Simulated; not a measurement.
Input:

Input:
```yaml
crystal:
  lattice:
    - [4.0349689189, 0.0, 0.0]
    - [0.0, 4.0349689189, 0.0]
    - [0.0, 0.0, 8.9615918415]
  atoms:
    - { symbol: Ba, position: [0.0, 0.5, 0.8197297123] }
    - { symbol: Ba, position: [0.5, 0.0, 0.1802702877] }
    - { symbol: Cu, position: [0.5, 0.5, 0.5] }
    - { symbol: Cu, position: [0.0, 0.0, 0.5] }
    - { symbol: S, position: [0.0, 0.5, 0.3561326172] }
    - { symbol: S, position: [0.5, 0.0, 0.6438673828] }
    - { symbol: F, position: [0.5, 0.5, 0.0] }
    - { symbol: F, position: [0.0, 0.0, 0.0] }
kpoints:
  mp_grid: { grid: [4, 4, 2] }
hamiltonian:
  xc: hse06
  pseudopotentials: { paw: { folder: ./paw }, kind: paw }
scf:
  n_extra_bands: 8
  occupations: { method: fixed }
output:
  eigenvalues: true
  eigenstates:
    e_range: [-9.0, 10.2]
    kpoints:
      - [0.0, 0.0, 0.0]  # VBM
      - [0.0, 0.0, 0.0]  # CBM
      - [0.0, 0.0, 0.0]  # GAMMA
      - [0.0, 0.0, 0.5]  # Z
      - [0.5, 0.5, 0.0]  # M
      - [0.5, 0.5, 0.5]  # A
      - [0.0, 0.5, 0.5]  # R
      - [0.0, 0.5, 0.0]  # X
```

Output (shortened):

```
Pseudopotential: Ba, paw, valence charge 10
Pseudopotential: Cu, paw, valence charge 19
Pseudopotential: S, paw, valence charge 6
Pseudopotential: F, paw, valence charge 7
Functional definition: HSE06
davidson cushion auto → on  (no smearing: the cushion is to keep the highest requested band from converging to the state above it …
Crystal: 8 atoms, lattice volume = 145.903 Å³
Basis set: ecut = 420 eV, 2885 PW (Γ)
Bands: 50, of which v1, the nominal top of the filled ones, is band 42 counted from 1 (41 counted from 0)
Symmetry: 16 space group operations
Space group: P4/nmm (ITA 129), of the structure as read, at distance tolerance 5.3e-5 Å
k-points: 12 of 32
SCF iter   1: F=—  HF=-28631.305456 eV  |F-HF|=—  |Δ(HF+E_count)|=         —  Δρ=5.06e-1  dr2=1.05e3  ethr=1.00e-1  ⟨swp⟩=6.2  Hψ=2064  notcnv=0
WARN: iter 1: σ=0 fill of 42 bands saw a band overlap (occupied 13.4300 eV > unoccupied 12.4551 eV) — on an unconverged iterate often a transient of an (band_overlap_at_count)
preconditioner: auto → none
SCF iter   2: F=—  HF=-30418.055451 eV  |F-HF|=—  |Δ(HF+E_count)|=    1.79e3  Δρ=1.46e0  dr2=1.34e4  ethr=1.00e-1  ⟨swp⟩=10.9  Hψ=3382  notcnv=0  defer=9  recentre
SCF iter   3: F=—  HF=-28594.232039 eV  |F-HF|=—  |Δ(HF+E_count)|=    1.82e3  Δρ=2.08e-1  dr2=4.52e1  ethr=1.00e-1  ⟨swp⟩=7.8  Hψ=3112  notcnv=0  defer=1
SCF iter   4: F=—  HF=-28586.002985 eV  |F-HF|=—  |Δ(HF+E_count)|=    8.23e0  Δρ=1.27e-1  dr2=1.75e1  ethr=5.38e-2  ⟨swp⟩=3.1  Hψ=1367  notcnv=0
SCF iter   5: F=—  HF=-28583.349118 eV  |F-HF|=—  |Δ(HF+E_count)|=    2.65e0  Δρ=6.22e-2  dr2=8.32e0  ethr=2.08e-2  ⟨swp⟩=3.5  Hψ=1453  notcnv=0
SCF iter   6: F=—  HF=-28581.944462 eV  |F-HF|=—  |Δ(HF+E_count)|=    1.40e0  Δρ=3.59e-2  dr2=1.97e0  ethr=9.90e-3  ⟨swp⟩=3.3  Hψ=1475  notcnv=0
SCF iter   7: F=—  HF=-28581.780382 eV  |F-HF|=—  |Δ(HF+E_count)|=   1.64e-1  Δρ=2.00e-2  dr2=1.53e0  ethr=2.34e-3  ⟨swp⟩=3.1  Hψ=1499  notcnv=0
SCF iter   8: F=—  HF=-28581.550921 eV  |F-HF|=—  |Δ(HF+E_count)|=   2.29e-1  Δρ=9.24e-3  dr2=6.55e-1  ethr=1.83e-3  ⟨swp⟩=3.2  Hψ=1350  notcnv=0  defer=1
iter 11 solved again at ethr=1.06e-6 eV; its pass at ethr=4.05e-5 eV (dr2=8.88e-4 eV) is discarded
SCF iter  12: F=-28581.388721 eV  HF=-28581.388809 eV  |F-HF|=8.77e-5  |Δ(HF+E_count)|=   5.86e-5  Δρ=2.50e-4  dr2=1.14e-4  ethr=1.04e-6  ⟨swp⟩=4.0  Hψ=1636  notcnv=0
SCF 1 stopped early in 12 iterations: F = -28581.388721 eV  dr2 = 1.14e-4
Crystal: 8 atoms, lattice volume = 145.903 Å³
Exchange kernel: α = 0.2500, screened, ω = 0.2079 Å⁻¹, Wigner–Seitz truncation, v(0) = 1037.7727 eV·Å³, q-mesh 4×4×2, nearest image of the exchange supercell L …
Frozen-core exchange: fock
SCF iter   1: F=—  HF=-28590.860160 eV  |F-HF|=—  |Δ(HF+E_count)|=         —  Δρ=3.38e-2  dr2=1.23e0  ethr=1.35e-6  ⟨swp⟩=8.5  Hψ=3525  notcnv=0
preconditioner: auto → none
SCF iter   2: F=—  HF=-28590.623654 eV  |F-HF|=—  |Δ(HF+E_count)|=   2.37e-1  Δρ=9.36e-3  dr2=8.54e-2  ethr=1.35e-6  ⟨swp⟩=6.9  Hψ=2944  notcnv=0
SCF iter   3: F=—  HF=-28590.649894 eV  |F-HF|=—  |Δ(HF+E_count)|=   2.62e-2  Δρ=2.34e-3  dr2=7.58e-3  ethr=1.35e-6  ⟨swp⟩=5.9  Hψ=2430  notcnv=0
SCF iter   4: F=—  HF=-28590.648742 eV  |F-HF|=—  |Δ(HF+E_count)|=   1.15e-3  Δρ=8.72e-4  dr2=1.02e-3  ethr=1.35e-6  ⟨swp⟩=4.3  Hψ=2104  notcnv=0
SCF iter   5: F=—  HF=-28590.651026 eV  |F-HF|=—  |Δ(HF+E_count)|=   2.28e-3  Δρ=1.50e-3  dr2=2.53e-3  ethr=9.29e-7  ⟨swp⟩=4.3  Hψ=1756  notcnv=0
SCF iter   6: F=—  HF=-28590.650443 eV  |F-HF|=—  |Δ(HF+E_count)|=   5.84e-4  Δρ=3.42e-4  dr2=2.26e-4  ethr=9.29e-7  ⟨swp⟩=3.6  Hψ=1629  notcnv=0
SCF iter   7: F=—  HF=-28590.650399 eV  |F-HF|=—  |Δ(HF+E_count)|=   4.35e-5  Δρ=1.67e-4  dr2=5.67e-5  ethr=2.50e-7  ⟨swp⟩=3.3  Hψ=1421  notcnv=0
SCF iter   8: F=-28590.650391 eV  HF=-28590.650391 eV  |F-HF|=1.12e-7  |Δ(HF+E_count)|=   8.19e-6  Δρ=1.31e-5  dr2=1.65e-5  ethr=4.81e-8  ⟨swp⟩=4.0  Hψ=1582  notcnv=0
SCF 2 stopped early in 8 iterations: F = -28590.650391 eV  dr2 = 1.65e-5
hybrid outer 1: dexx = +4.234e-2 eV, tail = 1.76e-4 eV
Crystal: 8 atoms, lattice volume = 145.903 Å³
Exchange kernel: α = 0.2500, screened, ω = 0.2079 Å⁻¹, Wigner–Seitz truncation, v(0) = 1037.7727 eV·Å³, q-mesh 4×4×2, nearest image of the exchange supercell L …
Frozen-core exchange: fock
SCF iter   1: F=—  HF=-28590.649807 eV  |F-HF|=—  |Δ(HF+E_count)|=         —  Δρ=8.37e-5  dr2=8.63e-6  ethr=1.05e-6  ⟨swp⟩=3.1  Hψ=1432  notcnv=0
preconditioner: auto → none
iter 2 solved again at ethr=6.35e-10 eV; its pass at ethr=8.56e-9 eV (dr2=5.34e-7 eV) is discarded
SCF iter   2: F=—  HF=-28590.649808 eV  |F-HF|=—  |Δ(HF+E_count)|=   1.85e-7  Δρ=3.24e-5  dr2=7.46e-7  ethr=6.35e-10  ⟨swp⟩=2.9  Hψ=3278  notcnv=0
SCF iter   3: F=—  HF=-28590.649809 eV  |F-HF|=—  |Δ(HF+E_count)|=   1.93e-6  Δρ=1.11e-5  dr2=1.97e-7  ethr=6.35e-10  ⟨swp⟩=5.6  Hψ=1866  notcnv=0  defer=3
SCF iter   4: F=-28590.649809 eV  HF=-28590.649809 eV  |F-HF|=1.73e-8  |Δ(HF+E_count)|=   5.81e-8  Δρ=2.11e-6  dr2=1.37e-8  ethr=1.99e-10  ⟨swp⟩=3.6  Hψ=1534  notcnv=0  defer=2
SCF 3 converged in 4 iterations: F = -28590.649809 eV  dr2 = 1.37e-8
hybrid outer 2: dexx = +2.077e-6 eV, tail = 2.38e-7 eV, Δε = 6.49e-3 eV (about 3.21e-4 eV left of the loop's levels)
the search or the solves at the SCF's close seem to have found levels that the self-consistency loop had missed (the run counts 2) …
NSCF: frozen V_eff on 8 k-points
hybrid SCF converged: 2 outer / 12 inner (+12 warm-up), last move |dexx| = 2.08e-6 eV, tail = 2.38e-7 eV
Stability not checked (fock_operator)
Free energy (F): -28590.649809 eV
Frozen-core exchange: fock
Harris-Foulkes:  -28590.649809 eV  (|F-HF|=1.73e-8)
Internal energy: -28590.649809 eV  (E = F + TS)
E sigma→0 (E₀):  -28590.649809 eV
Fermi energy:    9.509698 eV
--- Per-component energies (eV) ---
  E_band       = -1143.406065
  E_kinetic    = 1457.047653
  E_local      = -16252.455641  (includes V_loc(G=0)·N_el)
  E_nonlocal   = 2247.251580
  E_hartree    = 7105.443761
  E_xc         = -697.064821
  E_vxc        = -641.273347  (∫ρ·V_xc dr)
  E_exx        = -333.604970  (= α·E_x^exact, valence–valence)
  E_paw        = -15523.452144  (= ΣΔE_a)
  E_vpaw       = -1497.664541  (= ΣTr[D̂ρ^β])
  E_aug_tail   = 0.002878  (compensation charges beyond the density's cutoff)
  E_ewald      = -6592.824021
  E_core_change = -0.994086  (= ΣΔE_core)
  E_smearing   =  0.000000  (= −TS)
  E_closure    =  0.000000  (closes the sum)
  Σ components = -28590.649809   (vs F -28590.649809, Δ=-7.28e-12)
  [band-id]    e_kinetic+e_local+e_nonlocal+2·e_hartree+e_vxc+2·e_exx+e_vpaw+e_augmentation_tail = -1143.413835   (vs E_band -1143.406065, Δ=-7.77e-3)
--- Band table (eV; the first three rows and the last of 12) ---
  k-point 0: bands = ["-107.4299", "-107.4277", "-63.3015", "-63.2992", "-63.2712", "-63.2712", "-63.2543", "-63.2543", "-19.6385", "-19.2598", "-16.4797", "-16.4500", "-5.4238", "-4.6692", "-3.5558", "-3.5558", "-3.2538", "-3.2538", "-3.0624", "-2.7698", …
  k-point 1: bands = ["-107.4299", "-107.4277", "-63.3015", "-63.2992", "-63.2712", "-63.2712", "-63.2543", "-63.2543", "-19.6378", "-19.2607", "-16.4794", "-16.4500", "-5.4638", "-4.6021", "-3.5554", "-3.5554", "-3.2543", "-3.2543", "-3.0695", "-2.7936", …
  k-point 2: bands = ["-107.4295", "-107.4280", "-63.3012", "-63.2996", "-63.2687", "-63.2685", "-63.2568", "-63.2566", "-19.5220", "-19.2436", "-16.5312", "-16.5234", "-5.3231", "-4.8423", "-3.5836", "-3.4606", "-3.3612", "-3.2427", "-3.0935", "-3.0140", …
  k-point 11: bands = ["-107.4289", "-107.4289", "-63.3004", "-63.3004", "-63.2720", "-63.2720", "-63.2529", "-63.2529", "-19.1655", "-19.1655", "-16.7311", "-16.7311", "-4.2644", "-4.2644", "-4.0751", "-4.0751", "-3.7023", "-3.7023", "-3.5337", "-3.5337", …
```

Cost: very roughly 4 core-minutes on shared cores.

The points marked VBM and CBM come from a semilocal run.

The workflow started from a Materials Project entry (that database holds measured and hypothetical structures alike); the Crystallography Open Database copy checked does not list it. Whether it is the stable phase at ambient conditions was not checked. Symmetry was held in the PBEsol relaxation; its stability against distortions is not shown here. The run is not spin-polarised. No Hubbard U is applied. Scalar-relativistic: spin–orbit coupling is off unless named, which matters more the heavier the elements.

Potentials: the earlier of the program's two PAW sets. The files were generated under PBE; for other functionals the program regenerates the frozen cores, and for LDA and PBEsol the local potential too.

The program is a plane-wave DFT code.
